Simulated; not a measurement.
PbS:
```cif
data_Pb2S2
_chemical_formula_sum 'Pb2 S2'
_space_group_name_H-M_alt 'P4/nmm :1'
_space_group_IT_number 129
_space_group_name_Hall 'P 4ab 2ab -1ab'
_cell_length_a 4.98869
_cell_length_b 4.98869
_cell_length_c 3.89897
_cell_angle_alpha 90.000
_cell_angle_beta 90.000
_cell_angle_gamma 90.000
loop_
_space_group_symop_operation_xyz
  'x, y, z'
  '-y+1/2, x+1/2, z'
  '-x, -y, z'
  'y+1/2, -x+1/2, z'
  'x+1/2, -y+1/2, -z'
  '-y, -x, -z'
  '-x+1/2, y+1/2, -z'
  'y, x, -z'
  '-x+1/2, -y+1/2, -z'
  'y, -x, -z'
  'x+1/2, y+1/2, -z'
  '-y, x, -z'
  '-x, y, z'
  'y+1/2, x+1/2, z'
  'x, -y, z'
  '-y+1/2, -x+1/2, z'
loop_
_atom_site_label
_atom_site_type_symbol
_atom_site_symmetry_multiplicity
_atom_site_Wyckoff_symbol
_atom_site_fract_x
_atom_site_fract_y
_atom_site_fract_z
_atom_site_occupancy
Pb1 Pb 2 c 0.50000 0.00000 0.33054 1
S1 S 2 a 0.00000 0.00000 0.00000 1
```

Relaxed with LDA.

Problem. Which orbitals make up the states near the band edges in LDA (plane waves, PAW)?

Solution. Top 1 eV of the valence band: S 3p 79 %, Pb 6s 10 %, Pb 6p 9 %. Bottom 1 eV of the conduction band: Pb 6p 76 %, S 3p 15 %. Projections are on Löwdin-orthogonalised atomic valence shells; empty p or d shells of many metals are not among them.

Problem. Tabulate the density of states.

Solution. States/eV per cell of 4 atoms, in 0.25 eV bins, energy from the valence-band maximum.

| E (eV) | total | S 3p | Pb 6p | Pb 6s |
|---|---|---|---|---|
| -7.89 | 2.84 | 0.47 | 0.10 | 2.01 |
| -7.64 | 1.40 | 0.22 | 0.05 | 0.97 |
| -7.39 | 1.47 | 0.21 | 0.07 | 0.97 |
| -7.14 | 0.97 | 0.13 | 0.06 | 0.62 |
| -6.89 | 0.82 | 0.10 | 0.06 | 0.52 |
| -6.64 | 0.70 | 0.07 | 0.05 | 0.45 |
| -6.39 | 0.59 | 0.05 | 0.05 | 0.38 |
| -6.14 | 0.47 | 0.03 | 0.04 | 0.32 |
| -5.89 | 0.23 | 0.01 | 0.02 | 0.17 |
| -5.64 | 0.14 | 0.01 | 0.01 | 0.11 |
| -5.39 | 0.06 | 0.00 | 0.00 | 0.05 |
| -5.14 | 0.00 | 0.00 | 0.00 | 0.00 |
| -4.89 | 0.00 | 0.00 | 0.00 | 0.00 |
| -4.64 | 0.11 | 0.06 | 0.05 | 0.00 |
| -4.39 | 0.91 | 0.52 | 0.37 | 0.01 |
| -4.14 | 1.52 | 0.90 | 0.56 | 0.03 |
| -3.89 | 2.56 | 1.55 | 0.87 | 0.07 |
| -3.64 | 2.51 | 1.56 | 0.81 | 0.07 |
| -3.39 | 2.69 | 1.69 | 0.83 | 0.07 |
| -3.14 | 2.63 | 1.66 | 0.79 | 0.07 |
| -2.89 | 1.58 | 0.96 | 0.48 | 0.08 |
| -2.64 | 2.01 | 1.30 | 0.52 | 0.09 |
| -2.39 | 2.45 | 1.67 | 0.58 | 0.12 |
| -2.14 | 2.82 | 1.98 | 0.61 | 0.14 |
| -1.89 | 4.12 | 2.86 | 0.87 | 0.26 |
| -1.64 | 3.39 | 2.45 | 0.65 | 0.20 |
| -1.39 | 3.54 | 2.62 | 0.61 | 0.20 |
| -1.14 | 3.58 | 2.75 | 0.49 | 0.23 |
| -0.89 | 2.97 | 2.29 | 0.34 | 0.25 |
| -0.64 | 3.87 | 3.11 | 0.33 | 0.34 |
| -0.39 | 3.81 | 3.05 | 0.28 | 0.40 |
| -0.14 | 0.90 | 0.71 | 0.05 | 0.12 |
| 0.11 | 0.00 | 0.00 | 0.00 | 0.00 |
| 0.36 | 0.07 | 0.01 | 0.06 | 0.00 |
| 0.61 | 0.48 | 0.06 | 0.37 | 0.00 |
| 0.86 | 0.44 | 0.06 | 0.35 | 0.01 |
| 1.11 | 0.64 | 0.11 | 0.47 | 0.02 |
| 1.36 | 0.86 | 0.15 | 0.61 | 0.02 |
| 1.61 | 1.12 | 0.20 | 0.79 | 0.03 |
| 1.86 | 1.43 | 0.26 | 0.97 | 0.04 |
| 2.11 | 2.14 | 0.40 | 1.41 | 0.07 |
| 2.36 | 2.80 | 0.58 | 1.82 | 0.08 |
| 2.61 | 2.42 | 0.53 | 1.53 | 0.06 |
| 2.86 | 2.51 | 0.59 | 1.55 | 0.06 |
| 3.11 | 2.43 | 0.61 | 1.48 | 0.05 |
| 3.36 | 3.20 | 0.82 | 1.96 | 0.04 |
| 3.61 | 2.21 | 0.54 | 1.39 | 0.02 |
| 3.86 | 2.27 | 0.52 | 1.47 | 0.03 |
| 4.11 | 2.31 | 0.54 | 1.48 | 0.03 |
| 4.36 | 2.21 | 0.54 | 1.41 | 0.03 |
| 4.61 | 2.22 | 0.52 | 1.43 | 0.03 |
| 4.86 | 2.16 | 0.48 | 1.40 | 0.02 |
| 5.11 | 1.98 | 0.35 | 1.33 | 0.01 |

The start of the workflow was typed in or built on a structure type; neither database checked (COD, Materials Project) lists it. It is not the phase usual at ambient conditions (space group No. 225). The LDA relaxation kept the symmetry of its start. At this level the phase is mechanically unstable. The volume moved by -25 % from the start of the relaxation. A crystal of weakly bound layers computed without a dispersion correction: the cell and the soft elastic constants depend strongly on that. Spin–orbit coupling is left out wherever it is not named.

Potentials: the earlier of the program's two PAW sets. The files were generated under PBE; for other functionals the program regenerates the frozen cores, and for LDA and PBEsol the local potential too.
